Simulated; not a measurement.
Computed with DFT PBE, scalar-relativistic, plane waves, PAW. Settings: cutoff 420 eV, Γ-centred meshes spaced at most about 0.3 Å⁻¹, and about 0.25 Å⁻¹ or finer for metals (2π included), Gaussian smearing. No spin polarisation.

Formation energies are uncorrected and refer to the elements' standard structures at the same level.

Temperature and zero-point effects are left out.

The competitors are the elements and 6 reference phases of this chemical system (from databases or known types: Al2Cu, Al3Cu, Al3Cu2, Al4Cu9, AlCu, AlCu3), relaxed at the same level; other known phases may be missing.

Question: Suggest a crystal containing Al and Cu that lies within 0.1 eV/atom of the hull of database phases or under it, and is metallic.

Answer: Al₂Cu, space group P2/m (No. 10), at -0.106 eV/atom against the elements, with no gap on its mesh. Al is surrounded by 4 Cu at 2.59–2.61 Å, 6 Al at 2.75–2.84 Å and 1 Al at 3.34 Å; Cu is surrounded by 8 Al at 2.59–2.61 Å and 4 Cu at 2.80–2.84 Å.

```
Al Cu
1.0
     2.80303    0.00000    0.00000
     0.00000    2.83587    0.00000
    -1.47458    0.00000    5.73907
Al Cu
2 1
Cartesian
  1.3893 1.4179 1.6712
  -0.0609 1.4179 4.0679
  0.0000 0.0000 0.0000
```

The lowest competing phase:

```
phase      space group             source  share of atoms  ΔE_f (eV/atom)
Al2Cu  Fm-3m (No. 225)  Materials Project          1.0000          -0.185
```

The candidate lies 79 meV/atom above it (78 meV/atom from unrounded values). The candidate matches no cell in the subsets of the Crystallography Open Database and the Materials Project at hand. It is metastable at best. Checks: no imaginary mode at Γ (other wave vectors untested). The Crystallography Open Database lists this formula in another space group (No. 140). Other answers may fit too; this one was computed.
